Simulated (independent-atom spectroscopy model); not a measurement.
Calculated: angle-resolved photoelectron peak ratio of a uniform film on a substrate, with effective attenuation lengths from TPP-2M inelastic mean free paths (nominal band gaps) corrected for elastic scattering by the single-scattering albedo, Dirac-Hartree-Slater cross sections, magic-angle geometry in the dipole approximation. Angles are from the surface normal. Film GaP (3.85 g/cm³) on Si (2.33 g/cm³), photon energy 1486.7 eV, peaks Ga 2p3/2 (film) and Si 2s (substrate).

Attenuation lengths: 0.878 nm for the film peak in the film, 2.51 nm for the substrate peak in the film and 2.75 nm in the substrate.

Problem. The model is R = R∞·[1 − exp(−d/(L_f cos θ))]/exp(−d/(L_s cos θ)), with L_f and L_s the lengths of the film and substrate peaks in the film, and R∞ = 3.280 the ratio of the two bulk signals. How thick is the film?

```
emission angle (°)  film/substrate ratio
                 0                  10.5
                10                  10.7
                20                  11.4
                30                  12.8
                40                  15.4
                45                  17.7
                50                  21.0
                55                  26.3
```

Solution. d = 3.0 nm. At normal emission 1 − exp(−d/L_f) = 0.967 and exp(−d/L_s) = 0.302, which gives R ≈ 10.5.
